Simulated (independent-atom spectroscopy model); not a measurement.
**LaCo₃Ni₂: ion backscattering**

Material: LaCo₃Ni₂, density 8.282 g/cm³ (from a DFT-relaxed cell). Simulated ion backscattering from a thin film (Rutherford cross sections with L'Ecuyer screening, mean atomic weights, no energy loss or resonances); ideal resolution, and atoms about as light as the ion give no peak.

Conditions: 2 MeV ⁴He ions, scattering angle 165°.

| energy (keV) | assignment | relative intensity | kinematic factor | cross section (b/sr) |
| --- | --- | --- | --- | --- |
| 1529 | Ni | 48.2 | 0.7645 | 1.04 |
| 1531 | Co | 67.3 | 0.7653 | 0.965 |
| 1786 | La | 100.0 | 0.8929 | 4.30 |
